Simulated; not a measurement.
YH2Si2:
```
CELL_PARAMETERS angstrom
      3.21146     0.00000     0.00000
     -1.60573     2.78121     0.00000
      0.00000     0.00000    41.00000
ATOMIC_POSITIONS crystal
  H  0.33333 0.66667 0.40764
  Si 0.33333 0.66667 0.44426
  Y  0.00000 0.00000 0.50000
  Si 0.66667 0.33333 0.55574
  H  0.66667 0.33333 0.59236
```
The layer is periodic in x and y and isolated along z.

Relaxed with PBE.

All from plane-wave PAW PBE, unless another level is named. Give the electronic character.

metallic.

Give the gap with spin–orbit coupling.

none.

And the work function?

4.73 eV.

Space group P-3m1 (H-capped MSi2 (111) trilayer-type). The layer was typed in or built on a layer type; whether it exists free-standing was not checked. The cell was relaxed with PBE under the symmetry of its start; its stability against distortions is not shown here. No spin polarisation was allowed. Spin–orbit coupling is left out wherever it is not named.

Potentials: the later of the program's two PAW sets.
